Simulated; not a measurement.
One crystal and one scan (energy over volume and axial ratio) at two levels, r2SCAN (plane waves to 500 eV, PAW, scalar-relativistic) and PBE (plane waves to 420 eV, PAW, scalar-relativistic), each from its own relaxed cell and on its own mesh. The cell shown is that of r2SCAN.

AlP (zinc blende)

```yaml
crystal:
  lattice:
    - [0.00000, 2.73917, 2.73917]
    - [2.73917, 0.00000, 2.73917]
    - [2.73917, 2.73917, 0.00000]
  atoms:
    - { symbol: P, position: [0.25000, 0.25000, 0.25000] }
    - { symbol: Al, position: [0.00000, 0.00000, 0.00000] }
```

Grid over V/V₀ and (c/a)/(c/a)₀, subscript 0 meaning the relaxed cell; the conventional c axis lies along z; no internal relaxation.

Energies are smeared free energies. AlP was relaxed with its symmetry unable to fall. The PAW data are the program's earlier set. Percentages come from the unrounded values. Both scans cover V/V₀ from 0.960 to 1.040 and (c/a)/(c/a)₀ from 0.920 to 1.080.

Results of r2SCAN:

Lattice constant a (Å): 5.478
Shear modulus C′ = (C11 − C12)/2 (fit, atoms clamped) (GPa): 35

Task: What does PBE give for the same quantities?

Result: 
```tsv
quantity	PBE	r2SCAN − PBE
Lattice constant a (Å)	5.507	-0.029 (-0.5 %)
Shear modulus C′ = (C11 − C12)/2 (fit, atoms clamped) (GPa)	32	+3 (+9 %)
```

r2SCAN gives the higher value for: shear modulus C′. r2SCAN gives the lower value for: lattice constant a. Neither level is exact: the differences show how much the result hangs on the functional.

(Under strain, the slope of the energy per volume gives the stress and its curvature an elastic modulus.)
